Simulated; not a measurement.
Total density of states per atom from DFT-r²SCAN with PAW potentials, in 0.25 eV bins, energy from the valence-band maximum:

(E (eV), states/eV/atom): (-7.85, 0.37); (-7.60, 0.41); (-7.35, 0.42); (-7.10, 0.49); (-6.85, 0.43); (-6.60, 0.62); (-6.35, 1.68); (-6.10, 2.69); (-5.85, 2.52); (-5.60, 0.94); (-5.35, 1.03); (-5.10, 0.77); (-4.85, 0.53); (-4.60, 0.43); (-4.35, 0.31); (-4.10, 0.33); (-3.85, 0.34); (-3.60, 0.36); (-3.35, 0.43); (-3.10, 0.48); (-2.85, 0.53); (-2.60, 0.53); (-2.35, 0.45); (-2.10, 0.51); (-1.85, 0.58); (-1.60, 0.46); (-1.35, 0.59); (-1.10, 0.63); (-0.85, 0.55); (-0.60, 0.57); (-0.35, 0.60); (-0.10, 0.25); (0.15, 0.00); (0.40, 0.00); (0.65, 0.00); (0.90, 0.00); (1.15, 0.00); (1.40, 0.01); (1.65, 0.03); (1.90, 0.04); (2.15, 0.05); (2.40, 0.07); (2.65, 0.08); (2.90, 0.10); (3.15, 0.11); (3.40, 0.14); (3.65, 0.17); (3.90, 0.22); (4.15, 0.25); (4.40, 0.33); (4.65, 0.40); (4.90, 0.36); (5.15, 0.32); (5.40, 0.41); (5.65, 0.39); (5.90, 0.31)

Q: Which compound is it?
A) C, R-3m (C on 6c, C on 6c, C on 6c)
B) ZnSnN2, R-3m (Zn on 3a, Sn on 3b, N on 6c)
C) AlN, wurtzite
D) Mo2N, anti-anatase

A: B, ZnSnN2, R-3m (Zn on 3a, Sn on 3b, N on 6c). Top 1 eV of the valence band: N 2p 89 %. Bottom 1 eV of the conduction band: Zn 4s 35 %, Sn 5s 35 %, N 2p 15 %, N 2s 11 %. Projections are on Löwdin-orthogonalised atomic valence shells; empty p or d shells of many metals are not among them.

The start of the workflow was typed in or built on a structure type; neither database checked (COD, Materials Project) lists it. Its standing as an ambient phase is unchecked. The cell was relaxed with r²SCAN under the symmetry of its start; its stability against distortions is not shown here. Its formation energy is positive at this level, so the cell may be metastable or incomplete. Scalar-relativistic: spin–orbit coupling is off unless named, which matters more the heavier the elements.

Potentials: the earlier of the program's two PAW sets.
